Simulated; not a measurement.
Each is relaxed and computed with DFT-PBE with PAW potentials. Which is the only one with a gap?
A. TiB2, P6/mmm (Ti on 1a, B on 2d)
B. LiMgBN2, I-4m2 (Li on 2d, Mg on 2c, B on 2b, N on 4e)
C. MgB2, MoSi2 or CaC2 type
D. ZrB, rock salt

B, LiMgBN2, I-4m2 (Li on 2d, Mg on 2c, B on 2b, N on 4e). LiMgBN2: gap 2.62 eV (indirect); MgB2: metal; ZrB: metal; TiB2: metal. Constructed cells (a structure type filled with these elements, in neither database checked): MgB2, MoSi2 or CaC2 type. Not the usual ambient phase: MgB2, MoSi2 or CaC2 type. Standing as an ambient phase not checked: LiMgBN2, I-4m2 (Li on 2d, Mg on 2c, B on 2b, N on 4e); ZrB, rock salt. Perhaps ordered models of mixed-site phases: LiMgBN2, I-4m2 (Li on 2d, Mg on 2c, B on 2b, N on 4e). All cells were relaxed under the symmetry of their starts (and spin orders); stability against distortions was not tested throughout. Rows with no word on spin ran without spin polarisation. Spin–orbit coupling is left out wherever it is not named.

Potentials: the later of the program's two PAW sets.
